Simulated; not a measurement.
LaCuSeO:
```xyz
8
Lattice="4.0162 0.0000 0.0000 0.0000 4.0162 0.0000 0.0000 0.0000 8.6375" Properties=species:S:1:pos:R:3 pbc="T T T"
La     0.0000     2.0081     7.4047
La     2.0081     0.0000     1.2328
Cu     2.0081     2.0081     4.3188
Cu     0.0000     0.0000     4.3188
Se     0.0000     2.0081     2.8626
Se     2.0081     0.0000     5.7749
O      2.0081     2.0081     0.0000
O      0.0000     0.0000     0.0000
```

x, y and z are the axes in which the lattice vectors are written.

Give the high-frequency dielectric tensor and the Born effective charge tensors of the independent atoms from DFPT, PBEsol in a plane-wave PAW code.


ε∞:
```
8.81  0.00  0.00
0.00  8.81  0.00
0.00  0.00  7.36
```
Z* of atom 1 (La), rows: field, columns: displacement, in e:
```
4.69  0.00  0.00
0.00  4.69  0.00
0.00  0.00  5.01
```
Z* of atom 3 (Cu), rows: field, columns: displacement, in e:
```
1.01  0.00  0.00
0.00  1.01  0.00
0.00  0.00  0.36
```
Z* of atom 5 (Se), rows: field, columns: displacement, in e:
```
-2.51   0.00   0.00
 0.00  -2.51   0.00
 0.00   0.00  -1.66
```
Z* of atom 7 (O), rows: field, columns: displacement, in e:
```
-3.19   0.00   0.00
 0.00  -3.19   0.00
 0.00   0.00  -3.72
```

Space group P4/nmm. The first step of the workflow began from a Materials Project structure, measured or hypothetical; the Crystallography Open Database files this formula in space group No. 129, but the cells were not matched. Whether it is the stable phase at ambient conditions was not checked. The cell was relaxed with PBEsol under the symmetry of its start; whether a distortion lowers the energy is not shown. No spin polarisation was allowed. No Hubbard U is applied. Spin–orbit coupling is left out wherever it is not named.

Potentials: the later of the program's two PAW sets.
